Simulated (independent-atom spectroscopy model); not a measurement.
## X-ray reflectivity of Ir / InP

Model calculation of the specular X-ray reflectivity by Parratt recursion with Névot-Croce roughness and Henke factors; no beam divergence or background; θ is the grazing angle of incidence, not 2θ. Photon energy 8047.8 eV; layers from the top.

| layer | density (g/cm³) | thickness (nm) | roughness of its top (nm) |
| --- | --- | --- | --- |
| Ir | 19.48 | 6.18 | 0.85 |
| InP | 4.81 | substrate | 0.26 |

(θ (°), log₁₀ R): (0.100, -0.02), (0.150, -0.03), (0.200, -0.04), (0.250, -0.05), (0.300, -0.07), (0.350, -0.10), (0.400, -0.14), (0.450, -0.20), (0.500, -0.28), (0.550, -0.38), (0.600, -0.53), (0.650, -0.73), (0.700, -1.00), (0.750, -1.34), (0.800, -1.80), (0.850, -2.51), (0.900, -4.63), (0.950, -3.02), (1.000, -2.55), (1.050, -2.38), (1.100, -2.33), (1.150, -2.36), (1.200, -2.44), (1.250, -2.57), (1.300, -2.75), (1.350, -2.97), (1.400, -3.23), (1.450, -3.50), (1.500, -3.71), (1.550, -3.76), (1.600, -3.69), (1.650, -3.62), (1.700, -3.58), (1.750, -3.57), (1.800, -3.60), (1.850, -3.65), (1.900, -3.73), (1.950, -3.82), (2.000, -3.92), (2.050, -4.02), (2.100, -4.10), (2.150, -4.18), (2.200, -4.23), (2.250, -4.28), (2.300, -4.31), (2.350, -4.34), (2.400, -4.38), (2.450, -4.42), (2.500, -4.46), (2.550, -4.51)

The reflectivity stays below one half from 0.55° on. Away from its ends the grid shows 2 minima deeper than 0.02 in log₁₀ R, and log₁₀ R is -4.5 at 2.55°.
